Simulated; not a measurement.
**Question.** MoP in space group P-6m2 (No. 187; Mo on 1a, P on 1f) is relaxed with the unnamed program at the PBE level (PAW). What lattice parameters of the conventional cell result?

**Answer.** a = 3.241 Å, c = 3.195 Å.

**Question.** Is it a metal or does it have a gap at this level?

**Answer.** No gap at this level.

The cell keeps a stress of up to 0.2 GPa. The cell was relaxed with PBE under the symmetry of its start. No spin polarisation was allowed. Scalar-relativistic: spin–orbit coupling is off unless named, which matters more the heavier the elements.

Potentials: the later of the program's two PAW sets.
